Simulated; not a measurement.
## Relaxing CmF2 in the CdCl2-type structure

Method: PBE+U (U_eff = 4 eV on Cm 5f), scalar-relativistic; collinear spin; PAW, 420 eV, 8×8×4 k-mesh, Gaussian smearing of 0.05 eV. The datasets are the program's generated set soft_2.

The start was a prototype's sites filled with these elements, not a measured cell.

The start:

```
CELL_PARAMETERS angstrom
1.82251 1.05223 5.51013
-1.82251 1.05223 5.51013
0.00000 -2.10445 5.51013
ATOMIC_POSITIONS crystal
Cm 0.00000 0.00000 0.00000
F 0.25200 0.25200 0.25200
F 0.74800 0.74800 0.74800
```

Moments typed, the run going on from the state of an earlier one (μB, in the order of the atoms): 7.0, 0.0, 0.0.

The first steps of the search for zero pressure:

```
run  level  k-mesh                                   kind  V (Å³/atom)  P (GPa)  gap on the mesh (eV)  largest moment (μB)
  1  PBE+U   6×6×6                             fixed cell        21.13     -1.8                 metal                 6.77
  2  PBE+U   6×6×6  shape and atoms relaxed, volume fixed        21.13     -0.8                 metal                 6.76
```

**Question.** At which volume does PBE+U reach zero pressure?

**Answer.** 21.86 Å³/atom, about 3.4 % over the start.

The steps that followed:

```
run  level  k-mesh                                                       kind  V (Å³/atom)  P (GPa)  E − E(final) (meV/atom)  gap on the mesh (eV)  largest moment (μB)
  3  PBE+U   6×6×6                      shape and atoms relaxed, volume fixed        21.03     -0.6                        –                 metal                 6.76
  4  PBE+U   6×6×6                      shape and atoms relaxed, volume fixed        20.65     -0.5                        –                 metal                 6.76
  5  PBE+U   6×6×6                      shape and atoms relaxed, volume fixed        21.34      0.2                        –                 metal                 6.59
  6  PBE+U   6×6×6                      shape and atoms relaxed, volume fixed        21.58      0.1                        –                 metal                 6.59
  7  PBE+U   6×6×6                      shape and atoms relaxed, volume fixed        21.86     -0.1                        –                 metal                 6.59
  8  PBE+U   6×6×6                      shape and atoms relaxed, volume fixed        21.71      0.0                        –                 metal                 6.59
  9  PBE+U   8×8×8                      shape and atoms relaxed, volume fixed        21.71      0.0                     10.8                 metal                 6.61
 10  PBE+U   8×8×8                      shape and atoms relaxed, volume fixed        21.62      0.0                     10.9                 metal                 6.61
 11  PBE+U   8×8×8                      shape and atoms relaxed, volume fixed        21.66      0.0                     10.8                 metal                 6.60
 12  PBE+U   8×8×8                      shape and atoms relaxed, volume fixed        21.82     -0.1                     10.9                 metal                 6.60
 13  PBE+U   8×8×8                      shape and atoms relaxed, volume fixed        21.70      0.0                     10.8                 metal                 6.61
 14  PBE+U   8×8×8                      shape and atoms relaxed, volume fixed        21.49      0.1                     10.9                 metal                 6.61
 15  PBE+U   8×8×4  shape and atoms relaxed, volume fixed, new magnetic order        21.49      0.4                      0.4                 metal                 6.61
 16  PBE+U   8×8×4  shape and atoms relaxed, volume fixed, new magnetic order        21.58      0.3                      0.2                 metal                 6.61
 17  PBE+U   8×8×4  shape and atoms relaxed, volume fixed, new magnetic order        21.96     -0.1                      0.0                 metal                 6.61
 18  PBE+U   8×8×4  shape and atoms relaxed, volume fixed, new magnetic order        21.86      0.0                      0.0                 metal                 6.61
```

The cell is relaxed to zero pressure at this level.

The final structure (symmetry read at 0.01 Å). Symmetry: R-3m, No. 166, trigonal system. Conventional cell: a = 4.154 Å, b = 4.154 Å, c = 13.169 Å, α = 90.00°, β = 90.00°, γ = 120.00°. Cm (site symmetry -3m) is surrounded by 6 F at 2.43 Å. F (site symmetry 3m) has 3 Cm at 2.43 Å and 3 F at 2.52 Å as nearest neighbours. (Shells end 15 % past the nearest neighbour.)

Of 4 converged starts of the open shells, 4 reached the lowest state found. Among 6 magnetic starts the lowest energy, to 0.5 meV/atom, came from: antiferromagnetic, doubled cell, propagation vector (1/2, 1/2, 1/2). The next state (antiferromagnetic, doubled cell, propagation vector (0, 1/2, 1/2)) lies 4.1 meV/atom higher. At the final geometry the gap, band path included, is zero (metallic) and the site spin moments are Cm 6.61, -6.61 μB. The equation of state gives B0 = 15.6 GPa. The runs in the table took roughly 18 core-minutes.

No spin–orbit coupling, a notable omission for heavy elements. The run wasn't fully tested for a lower electronic state. Site moments are of spin, integrated over atomic spheres.
